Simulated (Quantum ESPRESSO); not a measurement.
pw.x input (Quantum ESPRESSO 7.5; PBE, PseudoDojo stringent norm-conserving files, scalar-relativistic):

```
&CONTROL
  calculation = 'scf'
  pseudo_dir = './pseudo'
  outdir = './out'
  tprnfor = .true.
  tstress = .true.
/
&SYSTEM
  ibrav = 0
  nat = 3
  ntyp = 1
  ecutwfc = 106.6
  ecutrho = 426.4
  occupations = 'smearing'
  smearing = 'fd'
  degauss = 0.002
  nbnd = 43
/
&ELECTRONS
  conv_thr = 3e-10
/
ATOMIC_SPECIES
Te 127.6000 Te.upf
CELL_PARAMETERS angstrom
  4.313831583080   0.000000000000   0.000000000000
 -2.156915791540   3.735887738595   0.000000000000
  0.000000000000   0.000000000000   5.980830748000
ATOMIC_POSITIONS crystal
Te  -0.000000000000   0.283561180100   0.333333333000
Te   0.716438819900   0.716438819900   0.000000000000
Te   0.283561180100   0.000000000000   0.666666666333
K_POINTS automatic
9 9 6 0 0 0
```

End of the output:

```

[...]
     the Fermi energy is    11.2523 ev
!    total energy              =   -1682.98951720 Ry
     estimated scf accuracy    <          2.2E-10 Ry
     smearing contrib. (-TS)   =      -0.00003042 Ry
     internal energy E=F+TS    =   -1682.98948678 Ry
     The total energy is F=E-TS. E is the sum of the following terms:
     one-electron contribution =   -1234.81158508 Ry
     hartree contribution      =     581.59383466 Ry
     xc contribution           =    -216.93211389 Ry
     ewald contribution        =    -812.83962248 Ry
     convergence has been achieved in   8 iterations
     Forces acting on atoms (cartesian axes, Ry/au):
     atom    1 type  1   force =    -0.00023254    0.00040276    0.00000000
     atom    2 type  1   force =    -0.00023254   -0.00040276    0.00000000
     atom    3 type  1   force =     0.00046507    0.00000000    0.00000000
     Total force =     0.000806     Total SCF correction =     0.000337
     SCF correction compared to forces is large: reduce conv_thr to get better values
     Computing stress (Cartesian axis) and pressure
          total   stress  (Ry/bohr**3)                   (kbar)     P=       24.40
   0.00016742   0.00000000   0.00000000           24.63        0.00        0.00
   0.00000000   0.00016742   0.00000000            0.00       24.63        0.00
   0.00000000   0.00000000   0.00016273            0.00        0.00       23.94
```

Spin-orbit coupling is not included.

Geometry relaxed with PBE+D3(BJ).
